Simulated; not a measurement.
AuIr2:
```yaml
crystal:
  lattice:
    - [4.51382, 0.00000, 0.00000]
    - [-2.25691, 3.90908, 0.00000]
    - [0.00000, 0.00000, 26.00000]
  atoms:
    - { symbol: Au, position: [0.00000, 0.00000, 0.50000] }
    - { symbol: Ir, position: [0.33333, 0.66667, 0.50000] }
    - { symbol: Ir, position: [0.66667, 0.33333, 0.50000] }
```
Free-standing layer in the xy plane with vacuum along z and no interaction between images.

Relaxed with PBE. Special points in fractions of this cell's reciprocal vectors: Γ (0.000, 0.000, 0.000); M (0.500, 0.000, 0.000); K (0.333, 0.333, 0.000).

**Question.** List the band energies nearest the Fermi level at these points for DFT-PBE with spin–orbit coupling with PAW potentials.

**Answer.** In eV from the Fermi level; about four levels below and three above (degenerate sets whole), none deeper than 8.9 eV; points with the same levels are listed once.

```
k                    below                above
-  -----------------------  -------------------
Γ  -2.09 -2.09 -1.18 -1.18  0.05 0.05 0.21 0.21
M  -0.47 -0.47 -0.11 -0.11  0.21 0.21 0.96 0.96
K  -0.38 -0.38 -0.38 -0.38  0.22 0.22 0.55 0.55
```

Space group P6/mmm. The layer was typed in or built on a layer type; whether it exists free-standing was not checked. It is flat by the symmetry kept. Symmetry was held in the PBE relaxation; its stability against distortions is not shown here. No spin polarisation was allowed.

Potentials: the later of the program's two PAW sets.
